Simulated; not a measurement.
A geometry of AlCu away from equilibrium: the start of the relaxation of a relaxed AlCu cell displaced along its unstable phonon at q = (½, ½, 0) of its primitive reciprocal cell (199i cm⁻¹), largest move 0.15 Å. The numbers are results of PBEsol (plane waves to 420 eV, PAW, scalar-relativistic), not measurements. Γ-centred k-mesh 11×11×11 on the run's cell (coarser than for final values), Fermi–Dirac smearing 0.05 eV.

```xyz
4
Lattice="0.0000 4.9826 4.9826 2.4913 2.4913 4.9826 2.4913 2.4913 0.0000" Properties=species:S:1:pos:R:3:forces:R:3 pbc="T T T" free_energy=-14225.789 pressure_GPa=-1.2
Cu     0.0000     0.0000    -0.1024    0.0000    0.0000   -0.8304
Cu     2.4913     4.9826     2.5937    0.0000    0.0000    0.8304
Al     2.4913     2.4913     2.3413    0.0000    0.0000   -0.4127
Al     2.4913     4.9826     5.1326    0.0000    0.0000    0.4127
```

Positions in Å, forces in eV/Å, free energy of the cell in eV (comparable only within this code, potentials and settings). Largest force: 0.83 eV/Å, on Cu1, Cu2 (atoms numbered as listed); the geometry lies 0.36 eV/atom above the end of its relaxation.

No spin polarisation in the result.

The run could not lose the symmetry of its start: the end is stationary, and may be a saddle point rather than a minimum.

The end of the path is a generated cell of AlCu: the first start was made by placing the elements on the sites of a structure type, and the end was not matched to a known phase here, so it may be hypothetical.
